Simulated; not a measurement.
NbAu2 (space group P6/mmm)

```
CELL_PARAMETERS angstrom
      4.68744     0.00000     0.00000
     -2.34372     4.05944     0.00000
      0.00000     0.00000     2.76720
ATOMIC_POSITIONS crystal
  Nb 0.00000 0.00000 0.00000
  Au 0.66667 0.33333 0.50000
  Au 0.33333 0.66667 0.50000
```

The volume is varied about the relaxed value V₀ at fixed cell shape. Symmetry pins the atoms to their sites.

All values below come from PBE (plane waves to 420 eV, PAW, scalar-relativistic). k mesh 12×12×17 (Γ-centred), Fermi-Dirac smearing 0.05 eV. Compression counts positive. NbAu2 is run without spin polarisation. NbAu2 was relaxed with its symmetry unable to fall. Spin-orbit coupling is left out, though Au is heavy.

At one point of the scan the stress tensor (GPa) is:

```
   -7.0      0.0      0.0
    0.0     -7.0      0.0
    0.0      0.0     -7.1
```

### Question
Which point is it?
A. V/V₀ = 1.045
B. V/V₀ = 1.015
C. V/V₀ = 1.030
D. V/V₀ = 1.060

### Answer
A, V/V₀ = 1.045

(A scan under strain: stresses follow from slopes of the energy per volume, elastic moduli from its curvatures.)
